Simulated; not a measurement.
TaS2 (CdI2 type, P-3m1), the unnamed program at the r²SCAN+D4 level (PAW), all energies at zero smearing, with the estimated change up to a 700 eV cutoff added, with one set of potentials and settings (totals compare only within such a set). Cell of 3 atoms (1 Ta, 2 S): -11760.682 eV.

| element | reference phase | E (eV/atom) |
|---|---|---|
| Ta | Im-3m, 1 atoms in the cell | -9945.2734 |
| S | P2/c, 32 atoms in the cell | -905.9097 |

Formation energy per atom, worked out: (-11760.682 − 1×(-9945.2734) − 2×(-905.9097))/3 = -1.196 eV/atom (-115 kJ per mol of atoms), at 0 K, without zero-point energy or fitted corrections.

This is a known high-temperature phase of the composition, computed here at zero pressure and temperature. The r²SCAN+D4 relaxation kept the symmetry of its start; its stability against distortions is not shown here. No spin polarisation was allowed. The references are the lowest solids computed at this level, not always the standard phases. Scalar-relativistic: spin–orbit coupling is off unless named, which matters more the heavier the elements.

Potentials: the earlier of the program's two PAW sets. The files were generated under PBE; for other functionals the program regenerates the frozen cores, and for LDA and PBEsol the local potential too.
